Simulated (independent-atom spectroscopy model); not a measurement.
**Ion backscattering of GdGa₃Ru**

Material: GdGa₃Ru, density 8.812 g/cm³ (from a DFT-relaxed cell). Simulated ion backscattering from a thin film (Rutherford cross sections with L'Ecuyer screening, mean atomic weights, no energy loss or resonances); ideal resolution, and atoms about as light as the ion give no peak.

Conditions: 2 MeV ⁷Li ions, scattering angle 160°.

| energy (keV) | assignment | relative intensity | kinematic factor | cross section (b/sr) |
| --- | --- | --- | --- | --- |
| 1352 | Ga | 70.1 | 0.6759 | 2.90 |
| 1527 | Ru | 47.4 | 0.7636 | 5.87 |
| 1682 | Gd | 100.0 | 0.8410 | 12.4 |

Task: How do the shares of the listed intensity compare with the atomic fractions?

Result: Gd: 46.0 % of the intensity, 20.0 % of the atoms; Ga: 32.2 % of the intensity, 60.0 % of the atoms; Ru: 21.8 % of the intensity, 20.0 % of the atoms. The Rutherford cross section grows roughly as Z².
